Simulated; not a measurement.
An input and the part of its output that reports the observables at the nuclei.

The cell is a diffraction structure from the COD, relaxed with PBE at fixed cell and then changed (volume scaled by 0.96, ions relaxed).

```yaml
crystal:
  lattice:
    - [3.7472612742, 0.0, 0.0]
    - [0.0, 3.7472612742, 0.0]
    - [0.0, 0.0, 4.7753757638]
  atoms:
    - { symbol: Sn, position: [0.5, 0.0, 0.2422836718] }
    - { symbol: Sn, position: [0.0, 0.5, 0.7577163282] }
    - { symbol: O, position: [0.0, 0.0, 0.0] }
    - { symbol: O, position: [0.5, 0.5, 0.0] }
kpoints:
  mp_grid: { grid: [12, 12, 10] }
scf:
  occupations: { method: fermi_dirac, width: 0.05 }
hamiltonian:
  xc: pbe
  pseudopotentials: { kind: paw }
output:
  forces: true
  stress: true
  populations: true
  efg:
    quadrupole_moments_barn: { Sn: -0.132, O: -0.02558 }
    contact_densities: true
relax:
  f_tol: 0.02
  max_steps: 60
```

The quadrupole moment typed for Sn is that of the 23.9 keV Mössbauer state of ¹¹⁹Sn; the ground state has I = 1/2 and no quadrupole moment.

```sh
dft run input.yaml --threads 1 --pin off --max-ram 3072MiB --backend cpu --events-out ev --progress --plain --runs-dir out
```

The run relaxes the ions first, and the block belongs to the relaxed positions.

Of the output, the block on the nuclei alone is shown; the set-up, the SCF iterations, energies, forces and stress are cut. One atom of each set with nearly equal values is shown.

```
--- PAW observables at the nuclei: V_zz in 10²¹ V/m², potentials from the cell's mean, atoms counted from 1 ---
  atom   1  Sn V_zz =   -18.275388   η = 0.0000   by run symmetry: allowed   C_q = +58.3304 MHz
            electrostatic potential = -8173.857615 V   contact ρ = 1236413.960016 e/Å³
  atom   3  O  V_zz =    +1.444063   η = 0.0000   by run symmetry: allowed   C_q = -0.8932 MHz
            electrostatic potential = -626.430083 V   contact ρ = 2159.171795 e/Å³
```

The relaxation (4 steps) took 27 s of wall time (27 s of CPU time) and 0.6 GiB at its peak, on 1 thread of Intel Xeon 6975P-C (Granite Rapids) (x86_64; 16 cores open to the job, memory cap 3.0 GiB, no GPU), a shared host with a load of 0.6 a core.

The run finds no gap above 0.1 eV (a metal, or nearly one), so the gradients can move by 10 % or more with the k-mesh. Without spin–orbit coupling (the program notes it for Sn) the gradients can shift by some per cent, and by up to a factor of two, as the program warns. Semilocal functionals make gaps too small and can close them, so the real compound need not be a metal. At this changed cell the PBE pressure is 5 GPa.
